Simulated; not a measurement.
With the unnamed program at the HSE06 level (PAW), HfO2 in the fluorite structure (Fm-3m) relaxes to a = 5.057 Å. Hf has 8 nearest neighbours from 2.19 Å (cubic); O has 4 nearest neighbours from 2.19 Å (tetrahedral).

It is gapped at this level: 5.41 eV (direct). The valence maximum lies at X and the conduction minimum at X (3 equivalent valleys). Gap from HSE06 with spin–orbit coupling: 5.42 eV (at the special points and the edges found without it).

The bulk modulus is 271 GPa. Bader charges are Hf +2.82, O -1.41 e.

This is a known high-temperature phase of the composition, computed here at zero pressure and temperature. The HSE06 relaxation kept the symmetry of its start; whether a distortion lowers the energy is not shown. No spin polarisation was allowed. The hybrid was solved on a coarse mesh, the path and, where they were found, the r²SCAN edge points; its band edges are the extreme levels among these. Spin–orbit coupling is left out wherever it is not named.

Potentials: the earlier of the program's two PAW sets. The files were generated under PBE; for other functionals the program regenerates the frozen cores, and for LDA and PBEsol the local potential too.
